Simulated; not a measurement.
In plane-wave PAW PBE, ZrIr3 in the Cu3Au type structure (Pm-3m) relaxes to a = 3.977 Å. Ir has 12 nearest neighbours from 2.81 Å (cuboctahedral). Against the elements it lies at -0.74 eV/atom, with no fitted shifts.

Electronic character: metallic (no gap).

The first step of the workflow began from a Materials Project structure, measured or hypothetical; the Crystallography Open Database files this formula in space group No. 221, but the cells were not matched. Whether it is the stable phase at ambient conditions was not checked. Symmetry was held in the PBE relaxation; whether a distortion lowers the energy is not shown. The run is not spin-polarised. The references are the lowest solids computed at this level, not always the standard phases. Spin–orbit coupling is left out wherever it is not named.

Potentials: the later of the program's two PAW sets.
